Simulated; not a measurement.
In plane-wave PAW PBEsol, VS in the NiAs type structure (P6_3/mmc) relaxes to a = 3.118 Å, c = 6.062 Å. V has 6 nearest neighbours from 2.35 Å (octahedral); S has 6 nearest neighbours from 2.35 Å (trigonal prismatic). Against the elements it lies at -1.05 eV/atom, with no fitted shifts.

Electronic character: metallic (no gap).

An equation-of-state fit gives a bulk modulus of 182 GPa. The relaxed-ion elastic constants in GPa are C11 = 296, C12 = 95.4, C13 = 125, C33 = 404, C44 = 196. The elastic constants imply a Debye temperature near 704 K. The highest mode at Γ lies at 409 cm^-1.

The workflow started from a Materials Project entry (that database holds measured and hypothetical structures alike); the Crystallography Open Database files this formula in space group No. 194, but the cells were not matched. Its standing as an ambient phase is unchecked. The cell was relaxed with PBEsol under the symmetry of its start; its stability against distortions is not shown here. The run is not spin-polarised. As this level gives no gap, shear constants depend on the k-mesh and smearing (Fermi–Dirac, 0.1 eV here). As this level gives no gap, phonon frequencies hold no LO–TO term and depend on the k-mesh and smearing (Fermi–Dirac, 0.1 eV here). On the denser mesh and wider smearing of the elastic run this cell carries a stress of 0.4 GPa. The references are the lowest solids computed at this level, not always the standard phases.

Potentials: the later of the program's two PAW sets.
